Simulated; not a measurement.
Input:

Input:
```yaml
crystal:
  lattice:
    - [3.1492595015, 0.0, 0.0]
    - [-1.5746297508, 2.7273387314, 0.0]
    - [0.0, 0.0, 5.0281848397]
  atoms:
    - { symbol: Mg, position: [0.3333333333, 0.6666666667, 0.25] }
    - { symbol: Mg, position: [0.6666666667, 0.3333333333, 0.75] }
kpoints:
  mp_grid: { grid: [15, 15, 8] }
basis: { xc_grid: 2 }
hamiltonian:
  xc: lda
  pseudopotentials: { paw: { folder: ./paw }, kind: paw }
scf:
  occupations: { method: gaussian, width: 0.1 }
relax:
  f_tol: 0.002
  max_steps: 60
  cell: { stress_tol: 0.008 }
output: { eigenvalues: true }
```

Output (shortened):

```
Pseudopotential: Mg, paw, valence charge 10
Functional definition: SPW92
Crystal: 2 atoms, lattice volume = 43.188 Å³
Basis set: ecut = 420 eV, 845 PW (Γ), exchange–correlation on 48×48×72 points (8 copies of the dense FFT grid, shifted against one another)
Bands: 14, of which v1, the nominal top of the filled ones, is band 10 counted from 1 (9 counted from 0)
Symmetry: 24 space group operations
Space group: P63/mmc (ITA 194), of the structure as read, at distance tolerance 3.5e-5 Å
k-points: 135 of 1800
SCF iter   1: F=—  HF=-3803.259694 eV  |F-HF|=—  |Δ(HF+E_count)|=         —  Δρ=1.50e-2  dr2=1.08e-1  ethr=3.10e-3  ⟨swp⟩=5.2  Hψ=9919  notcnv=0
preconditioner: auto → none
SCF iter   2: F=—  HF=-3803.230417 eV  |F-HF|=—  |Δ(HF+E_count)|=   2.93e-2  Δρ=9.51e-3  dr2=4.99e-2  ethr=5.41e-4  ⟨swp⟩=2.0  Hψ=3348  notcnv=0  defer=1
SCF iter   3: F=—  HF=-3803.210201 eV  |F-HF|=—  |Δ(HF+E_count)|=   2.02e-2  Δρ=9.27e-4  dr2=4.80e-4  ethr=2.50e-4  ⟨swp⟩=3.0  Hψ=3248  notcnv=0  defer=1
SCF iter   4: F=—  HF=-3803.210189 eV  |F-HF|=—  |Δ(HF+E_count)|=   1.28e-5  Δρ=1.57e-4  dr2=2.74e-6  ethr=2.40e-6  ⟨swp⟩=3.0  Hψ=3268  notcnv=0  defer=1
SCF iter   5: F=—  HF=-3803.210195 eV  |F-HF|=—  |Δ(HF+E_count)|=   6.24e-6  Δρ=3.37e-6  dr2=2.22e-9  ethr=5.00e-10  ⟨swp⟩=7.0  Hψ=9483  notcnv=0
SCF iter   6: F=-3803.210195 eV  HF=-3803.210195 eV  |F-HF|=3.18e-12  |Δ(HF+E_count)|=   8.23e-9  Δρ=2.79e-7  dr2=1.90e-11  ethr=1.11e-11  ⟨swp⟩=1.0  Hψ=5675  notcnv=0
SCF 1 converged in 6 iterations: F = -3803.210195 eV  dr2 = 1.90e-11
relax step   1: F+E_penalty+E_count = -3803.21019490 eV  Δ(F+E_penalty+E_count) = +0.000e0 eV  max|allowed force component| = 1.850e-17 eV/Å  Δτ_max = 0.0000 Å  P = +0.016 GPa  Ω = 43.188 Å³  (6 SCF iters, dr2 threshold 1.00e-7 eV, accepted)
Crystal: 2 atoms, lattice volume = 43.202 Å³
iter 1 solved again at ethr=2.51e-9 eV; its pass at ethr=3.10e-3 eV (dr2=5.02e-7 eV) is discarded
SCF iter   1: F=—  HF=-3803.210224 eV  |F-HF|=—  |Δ(HF+E_count)|=         —  Δρ=3.22e-5  dr2=5.44e-7  ethr=2.51e-9  ⟨swp⟩=3.6  Hψ=14529  notcnv=0
preconditioner: auto → none
SCF iter   2: F=—  HF=-3803.210224 eV  |F-HF|=—  |Δ(HF+E_count)|=   1.14e-7  Δρ=1.44e-5  dr2=1.03e-7  ethr=2.51e-9  ⟨swp⟩=1.0  Hψ=1890  notcnv=0
SCF iter   3: F=-3803.210224 eV  HF=-3803.210224 eV  |F-HF|=3.18e-12  |Δ(HF+E_count)|=   2.70e-8  Δρ=5.50e-7  dr2=3.19e-11  ethr=1.57e-10  ⟨swp⟩=4.3  Hψ=6135  notcnv=0
SCF 2 converged in 3 iterations: F = -3803.210224 eV  dr2 = 3.19e-11
relax step   2: F+E_penalty+E_count = -3803.21022399 eV  Δ(F+E_penalty+E_count) = -2.909e-5 eV  max|allowed force component| = 2.776e-17 eV/Å  Δτ_max = 0.0000 Å  P = +0.003 GPa  Ω = 43.202 Å³  energy of the carried Pulay correction = -2.837e-7 eV  (3 SCF …
Crystal: 2 atoms, lattice volume = 43.198 Å³
iter 1 solved again at ethr=1.56e-9 eV; its pass at ethr=3.10e-3 eV (dr2=3.13e-7 eV) is discarded
SCF iter   1: F=—  HF=-3803.210231 eV  |F-HF|=—  |Δ(HF+E_count)|=         —  Δρ=2.55e-5  dr2=3.30e-7  ethr=1.56e-9  ⟨swp⟩=3.5  Hψ=14605  notcnv=0
preconditioner: auto → none
SCF iter   2: F=—  HF=-3803.210231 eV  |F-HF|=—  |Δ(HF+E_count)|=   6.42e-8  Δρ=1.15e-5  dr2=6.24e-8  ethr=1.56e-9  ⟨swp⟩=1.0  Hψ=1890  notcnv=0
SCF iter   3: F=-3803.210231 eV  HF=-3803.210231 eV  |F-HF|=4.09e-12  |Δ(HF+E_count)|=   1.47e-8  Δρ=4.78e-7  dr2=1.92e-11  ethr=2.63e-11  ⟨swp⟩=3.9  Hψ=7268  notcnv=0
SCF 3 converged in 3 iterations: F = -3803.210231 eV  dr2 = 1.92e-11
relax step   3: F+E_penalty+E_count = -3803.21023120 eV  Δ(F+E_penalty+E_count) = -7.206e-6 eV  max|allowed force component| = 5.551e-17 eV/Å  Δτ_max = 0.0000 Å  P = +0.005 GPa  Ω = 43.198 Å³  energy of the carried Pulay correction = +6.576e-8 eV  (3 SCF …
Crystal: 2 atoms, lattice volume = 43.198 Å³
iter 1 solved again at ethr=1.49e-8 eV; its pass at ethr=3.10e-3 eV (dr2=2.97e-6 eV) is discarded
SCF iter   1: F=—  HF=-3803.210232 eV  |F-HF|=—  |Δ(HF+E_count)|=         —  Δρ=7.39e-7  dr2=3.92e-11  ethr=1.49e-8  ⟨swp⟩=3.5  Hψ=15903  notcnv=0
preconditioner: auto → none
SCF iter   2: F=—  HF=-3803.210231 eV  |F-HF|=—  |Δ(HF+E_count)|=   1.31e-6  Δρ=4.01e-7  dr2=1.20e-11  ethr=1.96e-13 (applied; sched 1.00e-12)  ⟨swp⟩=3.1  Hψ=4496  notcnv=0
SCF iter   3: F=—  HF=-3803.210231 eV  |F-HF|=—  |Δ(HF+E_count)|=  7.73e-12  Δρ=1.73e-7  dr2=2.17e-12  ethr=6.00e-14 (applied; sched 1.00e-12)  ⟨swp⟩=2.2  Hψ=3227  notcnv=0
SCF iter   4: F=-3803.210231 eV  HF=-3803.210231 eV  |F-HF|=9.09e-13  |Δ(HF+E_count)|=  5.91e-12  Δρ=4.31e-8  dr2=1.32e-13  ethr=1.00e-12  ⟨swp⟩=4.7  Hψ=6820  notcnv=0
SCF 4 converged in 4 iterations: F = -3803.210231 eV  dr2 = 1.32e-13
relax step   4: F+E_penalty+E_count = -3803.21023095 eV  Δ(F+E_penalty+E_count) = +2.468e-7 eV  max|allowed force component| = 5.089e-17 eV/Å  Δτ_max = 0.0000 Å  P = +0.005 GPa  Ω = 43.198 Å³  stress off target by 7.03e-3 GPa  SCF on the basis re-selected at …
basis re-selected at this cell: Δ(F+E_penalty+E_count) = +2.468e-7 eV, ΔP = +0.000 GPa vs the last step
the relaxation is at rest under the 24 symmetry operations that the run kept from its start: a minimum is not shown …
SCF converged after 4 iterations
Stability not checked: this state was not tested for a lower state beside it, because too few of the mixer's solves of this state at the end of the SCF gave a …
Free energy (F): -3803.210231 eV
Harris-Foulkes:  -3803.210231 eV  (|F-HF|=9.09e-13)
Internal energy: -3803.205521 eV  (E = F + TS)
E sigma→0 (E₀):  -3803.207876 eV
Entropy (-TS):   -0.004710 eV (-2.355 meV/atom)
Fermi energy:    5.920593 eV
--- Per-component energies (eV) ---
  E_band       = -706.048214
  E_kinetic    = 139.863541
  E_local      = -3378.880034  (includes V_loc(G=0)·N_el)
  E_nonlocal   = 392.051753
  E_hartree    = 1148.696765
  E_xc         = -52.023970
  E_vxc        = -67.583112  (∫ρ·V_xc dr)
  E_paw        = -559.957284  (= ΣΔE_a)
  E_vpaw       = -88.893622  (= ΣTr[D̂ρ^β])
  E_aug_tail   = -0.000266  (compensation charges beyond the density's cutoff)
  E_ewald      = -1493.256985
  E_core_change = 0.300959  (= ΣΔE_core)
  E_smearing   = -0.004710  (= −TS)
  E_closure    =  0.000000  (closes the sum)
  Σ components = -3803.210231   (vs F -3803.210231, Δ=0.00e0)
  [band-id]    e_kinetic+e_local+e_nonlocal+2·e_hartree+e_vxc+e_vpaw+e_augmentation_tail = -706.048212   (vs E_band -706.048214, Δ=2.82e-6)
--- Forces (eV/Å), atoms counted from 1 ---
  atom   1  Mg     0.00000000     0.00000000     0.00000000
  atom   2  Mg     0.00000000     0.00000000     0.00000000
  max |Σ_I F_I| component: 2.78e-17 eV/Å
--- Stress (GPa, compression-positive) ---
        0.007034       0.000000       0.000000
        0.000000       0.007034       0.000000
        0.000000       0.000000       0.002145
  P = ⅓ Tr σ = 0.0054 GPa (0.054 kbar)
--- Band table (eV; the first three rows and the last of 135) ---
  k-point 0: bands = ["-69.3340", "-69.3294", "-36.7833", "-36.7460", "-36.7460", "-36.7395", "-36.7392", "-36.7392", "-1.2583", "4.2559", "4.7832", "17.0096", "17.0096", "17.1431"]
  k-point 1: bands = ["-69.3338", "-69.3296", "-36.7816", "-36.7458", "-36.7458", "-36.7412", "-36.7395", "-36.7395", "-1.1652", "3.1727", "6.0240", "17.0812", "17.0812", "17.2030"]
  k-point 2: bands = ["-69.3333", "-69.3301", "-36.7769", "-36.7460", "-36.7450", "-36.7450", "-36.7402", "-36.7402", "-0.8865", "2.0251", "7.6441", "15.4624", "17.2873", "17.2873"]
  k-point 134: bands = ["-69.3289", "-69.3289", "-36.7732", "-36.7732", "-36.7630", "-36.7630", "-36.7473", "-36.7473", "6.0901", "6.0901", "6.5860", "6.5860", "7.5070", "7.5070"]
--- Relaxed structure (3 steps of the walk, 3 accepted, 1 SCFs on fresh bases) ---
  F+E_penalty+E_count = -3803.21023095 eV   max|allowed force component| = 5.089e-17 eV/Å   (the final SCF, on the basis selected at the relaxed cell)
  cell:  # Å, volume = 43.1984 Å³
    - [3.146579837927967, 2.8842861386580544e-11, 0.0]
    - [-1.5732899189889622, 2.7250180746671195, 0.0]
    - [0.0, 0.0, 5.0380177788105325]
  atoms:
    - { symbol: Mg, position: [0.3333333333333333, 0.6666666666666667, 0.25000000000000006] }
    - { symbol: Mg, position: [0.6666666666666667, 0.33333333333333337, 0.7500000000000002] }
```

Cost: roughly 8 core-seconds on shared cores.

Space group P6_3/mmc (hcp (Mg type)). Symmetry was held in the LDA relaxation.

Potentials: the earlier of the program's two PAW sets. The files were generated under PBE; for other functionals the program regenerates the frozen cores, and for LDA and PBEsol the local potential too.

The program is a plane-wave DFT code.
